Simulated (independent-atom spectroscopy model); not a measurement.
# X-ray reflectivity of Al₂O₃ / SiC / Ti / AlN / Si

Calculated: specular X-ray reflectivity by Parratt recursion with Névot-Croce roughness and Henke factors; no beam divergence or background; θ is the grazing angle of incidence, not 2θ. Photon energy 8047.8 eV; layers from the top.

```csv
layer,density (g/cm³),thickness (nm),roughness of its top (nm)
Al₂O₃,3.42,3.67,0.64
SiC,3.19,20.7,0.99
Ti,3.9,43.7,0.66
AlN,3.21,1.68,0.54
Si,2.33,substrate,0.56
```

| θ (°) | log₁₀ R |
| --- | --- |
| 0.06 | 0.00 |
| 0.07 | 0.00 |
| 0.08 | 0.00 |
| 0.09 | 0.00 |
| 0.1 | 0.00 |
| 0.11 | -0.01 |
| 0.12 | -0.01 |
| 0.13 | -0.01 |
| 0.14 | -0.01 |
| 0.15 | -0.01 |
| 0.16 | -0.01 |
| 0.17 | -0.01 |
| 0.18 | -0.01 |
| 0.19 | -0.01 |
| 0.2 | -0.01 |
| 0.21 | -0.02 |
| 0.22 | -0.02 |
| 0.23 | -0.02 |
| 0.24 | -0.03 |
| 0.25 | -0.04 |
| 0.26 | -0.08 |
| 0.27 | -0.23 |
| 0.28 | -0.96 |
| 0.29 | -1.07 |
| 0.3 | -1.04 |
| 0.31 | -0.85 |
| 0.32 | -0.90 |
| 0.33 | -1.14 |
| 0.34 | -1.22 |
| 0.35 | -1.20 |
| 0.36 | -1.37 |
| 0.37 | -1.76 |
| 0.38 | -1.87 |
| 0.39 | -1.69 |
| 0.4 | -1.70 |
| 0.41 | -1.90 |
| 0.42 | -2.00 |
| 0.43 | -1.82 |
| 0.44 | -1.70 |
| 0.45 | -1.74 |
| 0.46 | -1.92 |
| 0.47 | -2.10 |
| 0.48 | -2.09 |
| 0.49 | -2.02 |
| 0.5 | -2.06 |
| 0.51 | -2.25 |
| 0.52 | -2.55 |
| 0.53 | -2.61 |
| 0.54 | -2.44 |
| 0.55 | -2.36 |
| 0.56 | -2.43 |
| 0.57 | -2.59 |
| 0.58 | -2.66 |
| 0.59 | -2.52 |
| 0.6 | -2.40 |
| 0.61 | -2.40 |
| 0.62 | -2.51 |
| 0.63 | -2.69 |
| 0.64 | -2.79 |
| 0.65 | -2.75 |

The reflectivity stays below one half from 0.28° on. Away from its ends the grid shows 7 minima deeper than 0.02 in log₁₀ R, and log₁₀ R is -2.7 at 0.65°.
